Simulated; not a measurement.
According to plane-wave PAW PBEsol, V in the diamond structure (Fd-3m) relaxes to a = 5.361 Å. V has 4 nearest neighbours from 2.32 Å (tetrahedral).

Electronic character: metallic (no gap). The magnetic state found is ferromagnetic. The net moment is 1.81 μB per atom.

The start of the workflow was typed in or built on a structure type; neither database checked (COD, Materials Project) lists it. It is not the phase usual at ambient conditions (space group No. 229). The PBEsol relaxation kept the symmetry of its start; whether a distortion lowers the energy is not shown. The final state is ferromagnetic, chosen from 4 collinear starts compared on coarse meshes (ties went to the first, and starts can fall back to one state), not a proven ground state.

Potentials: the earlier of the program's two PAW sets. The files were generated under PBE; for other functionals the program regenerates the frozen cores, and for LDA and PBEsol the local potential too.
